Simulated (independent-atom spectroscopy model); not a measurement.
X-ray reflectivity of Ta / SiO₂

Simulated: specular X-ray reflectivity by Parratt recursion with Névot-Croce roughness and Henke factors; no beam divergence or background; θ is the grazing angle of incidence, not 2θ. Photon energy 17479.3 eV; layers from the top.

| layer | density (g/cm³) | thickness (nm) | roughness of its top (nm) |
| --- | --- | --- | --- |
| Ta | 16.52 | 6.1 | 0.5 |
| SiO₂ | 2.2 | substrate | 0.9 |

| θ (°) | log₁₀ R |
| --- | --- |
| 0.1 | -0.04 |
| 0.15 | -0.10 |
| 0.2 | -0.21 |
| 0.25 | -0.43 |
| 0.3 | -0.85 |
| 0.35 | -1.55 |
| 0.4 | -2.58 |
| 0.45 | -2.54 |
| 0.5 | -2.40 |
| 0.55 | -2.53 |
| 0.6 | -2.86 |
| 0.65 | -3.31 |
| 0.7 | -3.68 |
| 0.75 | -3.78 |
| 0.8 | -3.82 |
| 0.85 | -3.96 |
| 0.9 | -4.18 |
| 0.95 | -4.44 |
| 1 | -4.68 |
| 1.05 | -4.87 |
| 1.1 | -5.03 |
| 1.15 | -5.21 |
| 1.2 | -5.41 |
| 1.25 | -5.62 |
| 1.3 | -5.83 |
| 1.35 | -6.03 |
| 1.4 | -6.24 |
| 1.45 | -6.44 |
| 1.5 | -6.65 |
| 1.55 | -6.87 |
| 1.6 | -7.09 |
| 1.65 | -7.31 |
| 1.7 | -7.54 |
| 1.75 | -7.77 |
| 1.8 | -8.00 |
| 1.85 | -8.24 |
| 1.9 | -8.48 |
| 1.95 | -8.73 |
| 2 | -8.98 |

The reflectivity stays below one half from 0.25° on. Away from its ends the grid shows 1 minimum deeper than 0.02 in log₁₀ R, and log₁₀ R is -9.0 at 2°.
